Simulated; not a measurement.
Ga:
```yaml
crystal:
  lattice:
    - [2.91902, 0.00000, 0.00000]
    - [-1.45951, 2.52794, 0.00000]
    - [0.00000, 0.00000, 4.82298]
  atoms:
    - { symbol: Ga, position: [0.33333, 0.66667, 0.75000] }
    - { symbol: Ga, position: [0.66667, 0.33333, 0.25000] }
```

Relaxed with PBEsol. Special points in fractions of this cell's reciprocal vectors: Γ (0.000, 0.000, 0.000); M (0.500, 0.000, 0.000); K (0.333, 0.333, 0.000); A (0.000, 0.000, 0.500); L (0.500, 0.000, 0.500); H (0.333, 0.333, 0.500).

List the band energies nearest the Fermi level at these points for the unnamed program at the PBEsol level (PAW).

In eV from the Fermi level; about four levels below and three above (degenerate sets whole), none deeper than 8.9 eV; … stands for higher levels left out; points with the same levels are listed once.

```csv
k,below,above
Γ,-5.17 -4.33,10.33 10.33 12.31 12.31
M,-5.71 -5.06,0.52 0.52 0.99
K,-3.80 -3.80 -2.44,2.50 2.50 2.68
A,–,3.52 3.52 …
L,-4.12 -4.12 -3.34 -3.34,6.96 6.96 …
H,-1.81 -1.81 -0.75 -0.75,…
```

Space group P6_3/mmc (hcp (Mg type)). The start of the workflow was typed in or built on a structure type; neither database checked (COD, Materials Project) lists it. It is not the phase usual at ambient conditions (space group No. 64). The PBEsol relaxation kept the symmetry of its start. At this level the phase is mechanically unstable. Spin–orbit coupling is left out wherever it is not named.

Potentials: the earlier of the program's two PAW sets. The files were generated under PBE; for other functionals the program regenerates the frozen cores, and for LDA and PBEsol the local potential too.
